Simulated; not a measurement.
# TiAu: what changed settings do

The reference input for the program (plane-wave DFT with PAW):

```yaml
crystal:
  lattice:
    - [4.61507137, 0.0, 0.0]
    - [0.0, 2.9551944, 0.0]
    - [0.0, 0.0, 4.947513]
  atoms:
    - { symbol: Ti, position: [0.25, 0.0, 0.82019051], spin: 1.0 }
    - { symbol: Ti, position: [0.75, 0.0, 0.17980949], spin: 1.0 }
    - { symbol: Au, position: [0.25, 0.5, 0.32411048] }
    - { symbol: Au, position: [0.75, 0.5, 0.67588952] }
basis:
  ecutwfc: 420
kpoints:
  mp_grid: { grid: [4, 6, 4] }
hamiltonian:
  xc: pbe
scf:
  occupations: { method: gaussian, width: 0.1 }
  lower_state_search: "off"
output:
  forces: true
  stress: true
  eigenvalues: true
  populations: true
magnetization:
  spin_polarized: true
```

Command:

```bash
dft run input.yaml --threads 1 --pin off --max-ram 1331MiB --backend cpu --events-out ev --progress --plain --runs-dir out
```

The run converges in 20 SCF iterations on 36 irreducible k-points: pressure 1.62 GPa, largest force 0.161 eV/Å, no gap, cell moment 1.66 μB.

Settings here are deliberately varied, not converged. Each trial's input is given as a difference from the reference's; energies are extrapolated to zero smearing where there is one, and pressure is positive in compression.

Trial 1:

```diff
 crystal:
   atoms:
-    - { symbol: Ti, position: [0.25, 0.0, 0.82019051], spin: 1.0 }
-    - { symbol: Ti, position: [0.75, 0.0, 0.17980949], spin: 1.0 }
+    - { symbol: Ti, position: [0.25, 0.0, 0.82019051] }
+    - { symbol: Ti, position: [0.75, 0.0, 0.17980949] }
 basis:
-  ecutwfc: 420
+  ecutwfc: "16 Ry"
 kpoints:
-  mp_grid: { grid: [4, 6, 4] }
+  mp_grid: { grid: [2, 2, 2] }
 scf:
-  lower_state_search: "off"
 output:
-  populations: true
 magnetization:
+  initial_magnetization: 5.0
```

The run converges in 16 SCF iterations on 8 irreducible k-points: energy 4.52 eV per atom above the reference, pressure 16.79 GPa (unreliable at so low a cutoff), largest force 0.127 eV/Å (unreliable too), no gap, cell moment 0.22 μB. 

Cost: of two timed runs behind this (PBE single point; inputs of 4 atoms), the shorter took 7.8 s of wall time and the longer 47 s, on one thread (processor not recorded). The program was a development build.
